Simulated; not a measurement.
Q: Name crystals whose computed values (DFT-PBEsol with PAW potentials) fall in these windows: B₀ by P(V) fit (GPa) 260 to 340; G_Hill (GPa) 180 to 230.

A: 

```csv
crystal,B₀ by P(V) fit (GPa),G_Hill (GPa)
"TiN, rock salt",300,202
"SiO2, Pbcn (Si on 4c, O on 8d)",307,220
"NbN, P-6m2 (Nb on 1f, N on 1c)",336,228
"VC, rock salt",328,228
```
Others may fit too.

Not the usual ambient phase: SiO2, Pbcn (Si on 4c, O on 8d); NbN, P-6m2 (Nb on 1f, N on 1c). Began spin-polarised and lost the moments: VC, rock salt. All cells were relaxed under the symmetry of their starts (and spin orders); stability against distortions was not tested throughout. Rows with no word on spin ran without spin polarisation. Spin–orbit coupling is left out wherever it is not named.

Potentials: the later of the program's two PAW sets.
